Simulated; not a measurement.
# fluorite-structured PaTe2

Computed with an electronic-structure code (plane waves, PAW, 420 eV cutoff): PBE, scalar-relativistic, collinear spin, 8×8×8 k-mesh, Gaussian smearing of 0.05 eV. The datasets are the program's generated set soft_2.

```
Pa Te
1.0
     0.00000    3.70625    3.70625
     3.70625    0.00000    3.70625
     3.70625    3.70625    0.00000
Pa Te
1 2
Direct
  0.00000 0.00000 0.00000
  0.25000 0.25000 0.25000
  0.75000 0.75000 0.75000
```

This is a trial structure made by placing the elements on a prototype's sites, so it needn't be the stable form.

Magnetic state: ferromagnetic, site spin moments Pa 0.97 μB.

The run above is the reference. The same cell was run again with other input settings; several of them aren't fit for production, so the rows show the settings' effect and aren't properties of the material.

| keys changed | outcome | ΔE (meV/atom) | P (GPa) | gap on the mesh (eV) | cell moment (μB) | largest force component (eV/Å) | SCF iterations | rough core-seconds | new warnings |
| --- | --- | --- | --- | --- | --- | --- | --- | --- | --- |
| none (reference) | converged | 0.0 | 0.0 | metal | 1.00 | 0.000 | – | – | – |
| scf.n_extra_bands: 32 | converged | 0.0 | 0.0 | metal | 1.00 | 0.000 | 23 | 300 | given moment on shells |

ΔE is the energy with the smearing extrapolated to zero. It is left out where the change alters the Hamiltonian or the spin treatment. The varied runs start from atomic densities (corrected by the program's trained start where that serves), with the default search for lower states unless a row changes it, while the reference went on from a saved state, so a magnet may end in another state whatever the setting.

Task: What happens with these changes: kpoints.mp_grid.grid: [8, 8, 8] → [4, 4, 4]?

Result: outcome converged, ΔE (meV/atom) -2.9, P (GPa) -0.2, gap on the mesh (eV) metal, cell moment (μB) 1.00, largest force component (eV/Å) 0.000, SCF iterations 23, rough core-seconds 60, new warnings given moment on shells.

Of the reference: Without a U or exact exchange the f states pile up at the Fermi level, so the metal found here may be the functional's error. Spin–orbit coupling, which matters for such heavy elements, is left out. The run wasn't fully tested for a lower electronic state. The order of the orbitals lowers the symmetry, along an axis that is one of several equivalent ones. Site moments are of spin, integrated over atomic spheres. No antiparallel order was tried.

Hardware used for the timed run behind this: 2 threads of Arm Neoverse V1. The host was shared with other jobs. The program was a development build.
